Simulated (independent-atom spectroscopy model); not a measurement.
Simulated microprobe data: single-scattering Monte Carlo (8000 tracks, Dirac elastic cross sections, Joy-Luo stopping), k-ratios against notional pure-element standards, absorption on the way out, no fluorescence or Coster-Kronig feeding. H to Be give no line.

Question: At 15 keV and take-off angle 40° a compound of density 4.562 g/cm³ gives the k-ratios La Lα 0.578, Sc Kα 0.225, Si Kα 0.0971. It holds only these elements. What is its simplest formula?

Answer: The composition follows by iterating the matrix correction: LaScSi, with mass fractions La 65.5 %, Sc 21.2 %, Si 13.3 %. The matrix corrections, mass fraction over k-ratio, are La 1.13, Sc 0.94, Si 1.36; the escaping fractions of the generated X-rays are La 0.91, Sc 0.92, Si 0.55.

Run: 0.97 s of CPU time on 1 thread of Intel(R) Xeon(R) Processor @ 2.60GHz (shared host), peak memory 0.87 GiB. The time includes the standards where they had not yet been cached.
